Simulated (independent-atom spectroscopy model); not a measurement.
k-ratios are calculated against notional pure-element standards by Monte Carlo with 8000 tracks; absorption is included, secondary fluorescence is not, and H to Be give no line.

Problem. At 15 keV and take-off angle 40° a compound of density 9.004 g/cm³ gives the k-ratios Tb Lα 0.803, Ru Lα 0.145. It holds only these elements. What is its simplest formula?

Solution. The composition follows by iterating the matrix correction: Tb₃Ru, with mass fractions Tb 82.5 %, Ru 17.5 %. The matrix corrections, mass fraction over k-ratio, are Tb 1.03, Ru 1.21; the escaping fractions of the generated X-rays are Tb 0.95, Ru 0.66.

Run: 0.64 s of CPU time on 1 thread of Intel(R) Xeon(R) Processor @ 2.60GHz (shared host), peak memory 0.87 GiB. The time includes the standards where they had not yet been cached.
